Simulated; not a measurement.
**SrCe₂Si₂: settings compared**

The command:

```bash
dft run input.yaml --threads 1 --pin off --max-ram 2560MiB --backend cpu --events-out ev --progress --plain --runs-dir out
```

input.yaml:

```yaml
crystal:
  lattice:
    - [0.0, 4.738983, 0.0]
    - [4.738983, 0.0, 0.0]
    - [2.369492, 2.369492, -5.498088]
  atoms:
    - { symbol: Ce, position: [0.75, 0.25, 0.5] }
    - { symbol: Ce, position: [0.25, 0.75, 0.5] }
    - { symbol: Sr, position: [0.0, 0.0, 0.0] }
    - { symbol: Si, position: [0.363, 0.363, 0.274] }
    - { symbol: Si, position: [0.637, 0.637, 0.726] }
  symmetry: { tolerance: 0.0003 }
kpoints:
  mp_grid: { grid: [4, 4, 4], shift: [0, 0, 0] }
magnetization:
  spin_polarized: false
scf:
  occupations: { method: fermi_dirac, width: 0.0218 }
hamiltonian:
  pseudopotentials: { kind: paw }
  xc: r2scan
basis:
  ecutwfc: 500
output:
  forces: true
  stress: true
  eigenvalues: true
```

Origin of the cell: a known structure type with other elements, at an estimated volume, so it need not be a known compound.

Output of this run (shortened):

```
band count auto-derived: 40 (N_el = 42.0; filled up to band 21; 26 by the electrons, moments and atoms)
Pseudopotentials: kind: paw
Pseudopotential: Ce, paw, valence charge 12, recommended cutoff 500 eV (meta_gga), Ce.paw
Pseudopotential: Sr, paw, valence charge 10, recommended cutoff 500 eV (meta_gga), Sr.paw
Pseudopotential: Si, paw, valence charge 4, recommended cutoff 500 eV (meta_gga), Si.paw
Functional definition: r2SCAN
  exchange = r2scan_x(k0 = k0, k1 = k1, a1 = a1)
  correlation = r2scan_c
Crystal: 5 atoms, lattice volume = 123.476 Å³
Basis set: ecut = 500 eV, 3109 PW (Γ), exchange–correlation on 144×144×192 points (64 copies of the dense FFT grid, shifted against one another)
Bands: 40, of which v1, the nominal top of the filled ones, is band 21 counted from 1 (20 counted from 0)
[… 12 lines left out …]
Initial density: superposition of atomic densities (chi_scale 0.1, normalization cell, long waves kept (reshape's long-wave potential 0.00 eV rms))
Functional: x = r2scan, c = r2scan; τ floored in thin density (d = 2e-4 eV/Å³)
SCF iter   1: F=—  HF=-18020.814966 eV  Δρ=1.44e-1  dr2=1.80e1  dr2_τ=2.26e-1  defer=4
SCF iter   2: F=—  HF=-18012.311781 eV  Δρ=6.07e-2  dr2=2.07e0  dr2_τ=5.40e-1  defer=175
SCF iter   3: F=—  HF=-18012.205242 eV  Δρ=1.58e-2  dr2=2.35e-1  dr2_τ=3.31e-2  defer=149
SCF iter   4: F=—  HF=-18011.952453 eV  Δρ=5.97e-3  dr2=7.05e-2  dr2_τ=1.06e-3  defer=43
SCF iter   5: F=—  HF=-18011.996454 eV  Δρ=2.06e-3  dr2=1.44e-2  dr2_τ=1.27e-4  defer=43
[… 4 lines left out …]
SCF iter  10: F=—  HF=-18011.960231 eV  Δρ=1.05e-4  dr2=2.41e-5  dr2_τ=3.04e-6  defer=42
SCF iter  11: F=—  HF=-18011.960243 eV  Δρ=7.01e-5  dr2=1.27e-5  dr2_τ=8.67e-8  defer=43
SCF iter  12: F=—  HF=-18011.960212 eV  Δρ=1.38e-5  dr2=4.31e-7  dr2_τ=1.19e-8  defer=42
SCF iter  13: F=—  HF=-18011.960211 eV  Δρ=2.76e-6  dr2=1.62e-8  dr2_τ=7.65e-10  defer=42
SCF iter  14: F=-18011.960211 eV  HF=-18011.960211 eV  Δρ=6.43e-7  dr2=5.40e-10  dr2_τ=3.65e-11
SCF 1 converged in 14 iterations: F = -18011.960211 eV  dr2 = 5.40e-10
SCF converged after 14 iterations
Free energy (F): -18011.960211 eV
Harris-Foulkes:  -18011.960211 eV  (|F-HF|=2.73e-10)
Internal energy: -18011.956804 eV  (E = F + TS)
E sigma→0 (E₀):  -18011.958508 eV
Entropy (-TS):   -0.003407 eV (-0.681 meV/atom)
Fermi energy:    11.677195 eV
--- Per-component energies (eV) ---
  E_band       = -110.645597
  E_kinetic    = 1097.701459
  E_local      = -1637.405158  (includes V_loc(G=0)·N_el)
  E_nonlocal   = 146.741914
  E_hartree    = 517.876171
  E_xc         = -717.364909
  E_vxc        = -850.735225  (∫ρ·V_xc dr)
  E_paw        = -14739.161486  (= ΣΔE_a)
  E_vpaw       = 53.165200  (= ΣTr[D̂ρ^β])
  E_aug_tail   = 0.000009  (compensation charges beyond the density's cutoff)
  E_vtau       = 44.133867  (kinetic-family band-sum trace: ∫τ·v_τ [+ j·A + Jᵃ·Aᵃ] dr)
  E_ewald      = -2680.210656
  E_core_change = -0.134149  (= ΣΔE_core)
  E_smearing   = -0.003407  (= −TS)
  Σ components = -18011.960211   (vs F -18011.960211, Δ=0.00e0)
--- Forces (eV/Å), atoms counted from 1 ---
  atom   1  Ce    -0.000000    -0.000000    -0.000000
  atom   2  Ce     0.000000     0.000000     0.000000
  atom   3  Sr     0.000000     0.000000     0.000000
  atom   4  Si    -0.000000    -0.000000     2.967088
  atom   5  Si     0.000000     0.000000    -2.967088
  max |Σ_I F_I| component: 4.44e-16 eV/Å
--- Stress (GPa, compression-positive) ---
       14.148217      -0.000000       0.000000
       -0.000000      14.148217       0.000000
        0.000000       0.000000      13.065131
  P = ⅓ Tr σ = 13.7872 GPa (137.872 kbar)
```

The same input was run again with these changes:

1. `scf.lower_state_search` default → light
2. `kpoints.mp_grid.grid` [4, 4, 4] → [2, 2, 2]; `hamiltonian.dispersion` default → d3bjatm
3. `scf.convergence.dr2_threshold` default → -1.0e-06; `scf.max_iter` default → 75

```tsv
run	end	SCF iterations	P (GPa)	max force component (eV/Å)	gap on mesh (eV)	moment (μB)	ΔE(σ→0) (meV/atom)
base	converged	14	13.79	2.967	none	–	0
1	converged	14	13.79	2.967	none	–	0.00
2	converged	13	13.66	2.749	none	–	–
3	input refused	0	–	–	–	–	–
```

Energies are compared only where functional, datasets, charge and starting cell are the same.

Not properties of the system: run 2 (too coarse or loose: `kpoints.mp_grid.grid` = [2, 2, 2]).

Caveats of the base run: f shells without a U or exact exchange are poorly placed; no spin polarisation, so a magnetic state may lie lower; no spin-orbit coupling, though heavy elements are present; the k mesh is coarse if the cell is a metal.

The base run took 34 s of wall time on 1 CPU thread(s) of a shared host, from the program's own first density.
